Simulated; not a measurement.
NbN (space group P-6m2)

```xyz
2
Lattice="2.9529 0.0000 0.0000 -1.4764 2.5573 0.0000 0.0000 0.0000 2.8764" Properties=species:S:1:pos:R:3 pbc="T T T"
Nb     1.4764     0.8524     1.4382
N      0.0000     1.7049     0.0000
```

E(V) scan at fixed shape, V₀ the volume above. Symmetry pins the atoms to their sites.

All values below come from r2SCAN (plane waves to 500 eV, PAW, scalar-relativistic). k mesh 18×18×16 (Γ-centred), Fermi-Dirac smearing 0.05 eV. Stress and pressure are positive under compression. NbN is run without spin polarisation. NbN was relaxed with its symmetry unable to fall.

At one point of the scan the stress tensor (GPa) is:

```
   18.2      0.0      0.0
    0.0     18.2      0.0
    0.0      0.0     20.6
```

Question: Which point is it?
(A) V/V₀ = 0.940
(B) V/V₀ = 0.950
(C) V/V₀ = 0.980
(D) V/V₀ = 0.970

Answer: B, V/V₀ = 0.950

(A scan under strain: stresses follow from slopes of the energy per volume, elastic moduli from its curvatures.)
